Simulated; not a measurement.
LiTaO₃:
```
CELL_PARAMETERS angstrom
      2.56838     1.48286     4.60019
     -2.56838     1.48286     4.60019
      0.00000    -2.96571     4.60019
ATOMIC_POSITIONS crystal
  Li 0.28272 0.28272 0.28272
  Li 0.78272 0.78272 0.78272
  Ta 0.99972 0.99972 0.99972
  Ta 0.49972 0.49972 0.49972
  O  0.61569 0.22495 0.86511
  O  0.22495 0.86511 0.61569
  O  0.86511 0.61569 0.22495
  O  0.11569 0.36511 0.72495
  O  0.72495 0.11569 0.36511
  O  0.36511 0.72495 0.11569
```

Cartesian axes are those of the cell as given.

**Question.** Give the proper piezoelectric stress tensor with relaxed ions from r²SCAN in a plane-wave PAW code.

**Answer.** In C/m², rows x, y, z, Voigt columns; mesh uncertainty up to 0.01.
```
 0.00   0.00   0.00   0.00   2.93  -2.09
-2.09   2.09   0.00   2.93   0.00   0.00
 0.02   0.02   1.69   0.00   0.00   0.00
```

The elastic tensor of the same run (GPa):

```
 242  53.5  84.8  -7.4   0.0   0.0
53.5   242  84.8   7.4   0.0   0.0
84.8  84.8   285   0.0   0.0   0.0
-7.4   7.4   0.0  95.5   0.0   0.0
 0.0   0.0   0.0   0.0  95.5  -7.4
 0.0   0.0   0.0   0.0  -7.4  94.0
```

**Question.** Convert to strain constants d = e·S.

**Answer.** In pC/N:
```
  0.0    0.0    0.0    0.0   29.2  -20.0
-10.0   10.0    0.0   29.2    0.0    0.0
 -2.0   -2.0    7.1    0.0    0.0    0.0
```

Space group R3c. The cell was relaxed with r²SCAN under the symmetry of its start; of distortions, only those at the zone centre were tested. No spin polarisation was allowed. Spin–orbit coupling is left out wherever it is not named.

Potentials: the later of the program's two PAW sets.
